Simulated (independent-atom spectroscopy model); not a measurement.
Simulated: angle-resolved photoelectron peak ratio of a uniform film on a substrate, with effective attenuation lengths from TPP-2M inelastic mean free paths (nominal band gaps) corrected for elastic scattering by the single-scattering albedo, Dirac-Hartree-Slater cross sections, magic-angle geometry in the dipole approximation. Angles are from the surface normal. Film HfN (12.71 g/cm³) on SrTiO₃ (5.12 g/cm³), photon energy 1486.7 eV, peaks Hf 4d5/2 (film) and O 1s (substrate).

Attenuation lengths: 1.52 nm for the film peak in the film, 1.21 nm for the substrate peak in the film and 1.58 nm in the substrate.

Problem. The model is R = R∞·[1 − exp(−d/(L_f cos θ))]/exp(−d/(L_s cos θ)), with L_f and L_s the lengths of the film and substrate peaks in the film, and R∞ = 2.293 the ratio of the two bulk signals. How thick is the film?

| emission angle (°) | film/substrate ratio |
| --- | --- |
| 0 | 0.763 |
| 10 | 0.778 |
| 20 | 0.823 |
| 30 | 0.911 |
| 40 | 1.06 |
| 45 | 1.18 |
| 50 | 1.34 |
| 55 | 1.56 |

Solution. d = 0.41 nm. At normal emission 1 − exp(−d/L_f) = 0.237 and exp(−d/L_s) = 0.712, which gives R ≈ 0.763.
